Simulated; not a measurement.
# Two-dimensional Yb, first-principles data

Yb:
```
Yb
1.0
    6.73619     0.00000     0.00000
   -3.36809     5.83371     0.00000
    0.00000     0.00000    26.00000
Yb
2
Direct
  0.33333   0.66667   0.50000
  0.66667   0.33333   0.50000
```
The layer is periodic in x and y and isolated along z.

Method: plane-wave PAW r²SCAN+D4. Lattice and atoms are relaxed at this level; other levels are named.

Structure:

```json
{
  "In-plane lattice": "a = 6.736 Å",
  "distance_between_the_outermost_nuclei": "0.00 Å"
}
```

Electronic structure:

```json
{
 "electronic_character": "metallic",
 "work_function": "2.36 eV"
}
```

Space group P6/mmm (flat honeycomb). The layer was typed in or built on a layer type; whether it exists free-standing was not checked. It is flat by the symmetry kept. The cell was relaxed with r²SCAN+D4 under the symmetry of its start; whether a distortion lowers the energy is not shown. The workflow began spin-polarised and lost its moments. The 4f shell is in the valence. No Hubbard U is applied. The pairwise dispersion correction was not fitted to metals. Scalar-relativistic: spin–orbit coupling is off unless named, which matters more the heavier the elements.

Potentials: the later of the program's two PAW sets.
